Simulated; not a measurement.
According to the unnamed program at the PBE level (PAW), BaSi in the orthorhombic phase (Cmcm; Ba on 4c, Si on 4c) relaxes to a = 5.028 Å, b = 12.119 Å, c = 4.143 Å. Its formation energy from the elements is -0.45 eV/atom, with no fitted shifts.

Electronic character: metallic (no gap).

The bulk modulus is 30.9 GPa.

The workflow started from an entry of the Crystallography Open Database (COD). Whether it is the stable phase at ambient conditions was not checked. The PBE relaxation kept the symmetry of its start; whether a distortion lowers the energy is not shown. The references are the lowest solids computed at this level, not always the standard phases. Scalar-relativistic: spin–orbit coupling is off unless named, which matters more the heavier the elements.

Potentials: the later of the program's two PAW sets.
